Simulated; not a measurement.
**BP, first-principles data**

BP:
```xyz
2
Lattice="2.7106 0.0000 0.0000 0.0000 2.7106 0.0000 0.0000 0.0000 2.7106" Properties=species:S:1:pos:R:3 pbc="T T T"
B      0.0000     0.0000     0.0000
P      1.3553     1.3553     1.3553
```

Space group Pm-3m (No. 221), CsCl type; conventional cell a = b = c = 2.711 Å, α = β = γ = 90.00°.

Method: DFT-r²SCAN with PAW potentials. Structure relaxed to zero pressure with the same functional. Other levels are named where they apply.

Cell and energy:

```
Property                                                      Value
-----------------------------------------------------  ------------
Volume per atom                                             9.96 Å³
Density                                                  3.48 g/cm³
Formation energy from the elements (no fitted shifts)  1.63 eV/atom
```

Electronic structure:

```
Quantity                                                                    Result
------------------------------------  --------------------------------------------
Electronic character                                             metallic (no gap)
Density of states at the Fermi level  0.37 states/eV per atom (mean over ±0.08 eV)
```

Mechanics:

```
Property                                                                Value
-------------------------------------  --------------------------------------
Bulk modulus (Birch–Murnaghan fit)                                    124 GPa
Pressure derivative B′                                                    3.9
Elastic constants (relaxed ions, GPa)       C11 = 107, C12 = 132, C44 = -46.4
Mechanical stability                   unstable (C has a negative eigenvalue)
```

A made-up cell: these elements were put on the sites of a structure type; neither database checked (COD, Materials Project) lists it. It is not the phase usual at ambient conditions (space group No. 216). Symmetry was held in the r²SCAN relaxation. As this level gives no gap, shear constants depend on the k-mesh and smearing (Fermi–Dirac, 0.1 eV here). On the denser mesh and wider smearing of the elastic run this cell carries a stress of 0.3 GPa. The references are the lowest solids computed at this level, not always the standard phases.

Potentials: the later of the program's two PAW sets.
